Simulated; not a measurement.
# Li₃Ni₂SbO₆: relaxation

Input:

```yaml
crystal:
  lattice:
    - [2.624931, 4.519327, -0.039661]
    - [2.746171, -4.589396, 0.005232]
    - [1.833663, 0.000809, -4.968537]
  atoms:
    - { symbol: Sb, position: [0.998628, 0.975656, 0.992618] }
    - { symbol: Ni, position: [0.319276, 0.645895, 0.043376], spin: 2.0 }
    - { symbol: Ni, position: [0.66085, 0.303836, 0.991849], spin: 2.0 }
    - { symbol: Li, position: [0.163063, 0.819257, 0.497757] }
    - { symbol: Li, position: [0.808918, 0.167825, 0.506852] }
    - { symbol: Li, position: [0.534763, 0.505504, 0.494759] }
    - { symbol: O, position: [0.74197, 0.764078, 0.772583] }
    - { symbol: O, position: [0.211212, 0.205275, 0.269804] }
    - { symbol: O, position: [0.404746, 0.077258, 0.743286] }
    - { symbol: O, position: [0.968819, 0.602363, 0.212778] }
    - { symbol: O, position: [0.578624, 0.893629, 0.274002] }
    - { symbol: O, position: [0.041263, 0.378795, 0.752328] }
kpoints:
  mp_grid: { grid: [4, 4, 4], shift: [0.0, 0.5, 0.0] }
magnetization:
  spin_polarized: true
scf:
  occupations: { method: fermi_dirac }
  lower_state_search: "off"
hamiltonian:
  pseudopotentials: { kind: paw }
  xc: pbe
basis:
  ecutwfc: 420
  fft_grid_basis: typed
relax:
  max_steps: 60
  cell: { p_target: 20.0 }
  f_tol: 0.03
output:
  forces: true
  stress: true
  eigenvalues: true
  bader: false
  populations: true
  elf: true
  write_potential: true
  volumetric_format: npy
  dos:
    e_range: [-12, 8]
    de: 0.05
    projected: { site_lists: { Li: [Li], Ni: [Ni], O: [O], Sb: [Sb] } }
  write_density: true
checkpoint:
  read: saved_state
```

Run with:

```bash
dft run input.yaml --threads 2 --pin off --max-ram 4096MiB --backend cpu --events-out ev --progress --plain --runs-dir out
```

Origin of the cell: a strained cell with displaced atoms, so it need not be a known compound.

The smearing width isn't typed, so it takes its default of 0.1 eV.

The saved state is a converged single point of the same cell, with its larger moments on Ni2 up, Ni3 up.

Steps («new basis» is an SCF on plane waves selected anew at the same cell):

```csv
step,ΔH (meV/atom),max force component (eV/Å),P (GPa),volume (Å³),SCF iterations,step was
1,0.0,2.910,-5.43,121.23,15,accepted
2,-221.8,1.791,12.20,107.14,11,accepted
3,-283.0,0.304,20.32,100.55,10,accepted
4,-285.0,0.059,20.10,101.27,7,accepted
5,-285.0,0.032,19.90,101.30,6,accepted
6,-285.1,0.003,20.00,101.27,6,accepted
7,-281.9,0.003,19.37,101.27,10,new basis
8,-282.1,0.003,20.02,100.94,5,accepted
9,-282.0,0.003,20.01,100.94,7,new basis
```

Before:

Space group P1 (No. 1); the run's cell has a = 5.226 Å, b = 5.348 Å, c = 5.296 Å, α = 79.82°, β = 79.56°, γ = 118.96°. Shortest distances: Ni–O 1.77 Å, O–Sb 2.00 Å, Li–O 2.03 Å, Li–Li 2.80 Å, O–O 2.82 Å, Li–Ni 2.85 Å.

The relaxed structure.

Space group C2/m (No. 12); the run's cell has a = 5.044 Å, b = 5.044 Å, c = 4.873 Å, α = 80.19°, β = 80.19°, γ = 120.01°. Shortest distances: O–Sb 1.98 Å, Li–O 2.00 Å, Ni–O 2.04 Å, O–O 2.78 Å, Li–Ni 2.78 Å, Li–Li 2.80 Å.

```
CELL_PARAMETERS angstrom
2.52173 4.36865 0.00873
2.52181 -4.36870 0.00827
1.67678 0.00028 -4.57544
ATOMIC_POSITIONS crystal
Sb 0.99434 0.98661 0.00434
Ni 0.32809 0.65287 0.00432
Ni 0.66059 0.32035 0.00434
Li 0.17397 0.80697 0.50434
Li 0.81470 0.16628 0.50432
Li 0.49433 0.48661 0.50433
O 0.75087 0.74312 0.75973
O 0.23783 0.23010 0.24893
O 0.40034 0.06809 0.75756
O 0.91289 0.58063 0.25110
O 0.58835 0.90513 0.25112
O 0.07582 0.39260 0.75755
```

| Property | Result |
| --- | --- |
| Enthalpy lowered by | 282.0 meV/atom |
| Volume change | -16.74 % |
| Final pressure | 20.01 GPa |
| Relaxation steps listed | 9 |
| Site moments at the end (small spheres, which read low) | Ni2 +1.5, Ni3 +1.5 μB |
| Total moment | 4.00 μB |

Caveats: no spin-orbit coupling, though heavy elements are present; the magnetic state was chosen at the start cell and may not be the lowest after relaxing.

It ran for 6.5 min on 2 threads of Arm Neoverse V1 (shared host), peak memory 0.61 GiB, from a saved density.
